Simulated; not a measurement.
Here is the system:

InAs (rock salt, Fm-3m), a = b = c = 5.750 Å, α = β = γ = 90.00°; the cell used has 2 atoms.

This is the PBE-relaxed structure.

Problem. All from plane-wave PAW PBE, unless another level is named. Estimate the electronic character.

Solution. metallic (no gap).

Problem. Next, the density of states at the Fermi level?

Solution. 0.64 states/eV per atom (mean over ±0.08 eV).

Problem. Give the formation energy from the elements (no fitted shifts).

Solution. -0.041 eV/atom.

A made-up cell: these elements were put on the sites of a structure type; the Crystallography Open Database copy checked does not list it. It is not the phase usual at ambient conditions (space group No. 216). The PBE relaxation kept the symmetry of its start; whether a distortion lowers the energy is not shown. The references are the lowest solids computed at this level, not always the standard phases. Scalar-relativistic: spin–orbit coupling is off unless named, which matters more the heavier the elements.

Potentials: the later of the program's two PAW sets.
